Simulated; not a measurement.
A distorted cell of KNbO3 (space group R3m):

```yaml
crystal:
  lattice:
    - [2.76263, 1.59501, 2.26789]
    - [-2.76263, 1.59501, 2.26789]
    - [0.00000, -3.19001, 2.26789]
  atoms:
    - { symbol: K, position: [0.98184, 0.98184, 0.98184] }
    - { symbol: Nb, position: [0.48934, 0.48934, 0.48934] }
    - { symbol: O, position: [0.97658, 0.47285, 0.47285] }
    - { symbol: O, position: [0.47285, 0.97658, 0.47285] }
    - { symbol: O, position: [0.47285, 0.47285, 0.97658] }
```

Computed with PBE (plane waves to 420 eV, PAW, scalar-relativistic). k mesh 8×8×8 (Γ-centred), Fermi-Dirac smearing 0.05 eV. The energy includes the smearing's −TS. Compression counts positive. KNbO3 is run without spin polarisation. KNbO3 was relaxed with its symmetry unable to fall. This structure of KNbO3 comes from the Materials Project and wasn't matched to a measured cell, so whether it has been observed is unchecked; the measured ambient cells at hand have space group No. 38 or 99.

Task: What is the stress tensor (GPa)?

Result: 
```
   18.7      0.0      0.0
    0.0     18.7      0.0
    0.0      0.0     17.8
```
The pressure, a third of the trace, is 18.4 GPa.

Task: It is the relaxed cell scaled evenly to V/V₀ = 0.893, atoms relaxed where free. What is its energy relative to the relaxed cell?

Result: 68.8 meV/atom.

(Under strain, the slope of the energy per volume gives the stress and its curvature an elastic modulus.)
